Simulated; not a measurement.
According to r²SCAN (plane waves, PAW), EuSe in the rock salt structure (Fm-3m) relaxes to a = 6.122 Å. Eu has 6 nearest neighbours from 3.06 Å (octahedral); Se has 6 nearest neighbours from 3.06 Å (octahedral). Against the elements it lies at -2.34 eV/atom, with no fitted shifts.

Electronic character: metallic (no gap). The magnetic state found is ferromagnetic. The net moment is 3.50 μB per atom.

The first step of the workflow began from a Materials Project structure, measured or hypothetical; the Crystallography Open Database files this formula in space group No. 225, but the cells were not matched. Whether it is the stable phase at ambient conditions was not checked. Symmetry was held in the r²SCAN relaxation; its stability against distortions is not shown here. The final state is ferromagnetic, chosen from 3 collinear starts compared on coarse meshes (ties went to the first, and starts can fall back to one state), not a proven ground state. Caveat: open 4f shells can settle in a state that is not the lowest. Other orbital occupations within this spin state were not tried. No Hubbard U is applied. The compound may be a true metal, but semilocal functionals without U, or a wrong spin order, can also close a gap. The references are the lowest solids computed at this level, not always the standard phases. Scalar-relativistic: spin–orbit coupling is off unless named, which matters more the heavier the elements.

Potentials: the later of the program's two PAW sets.
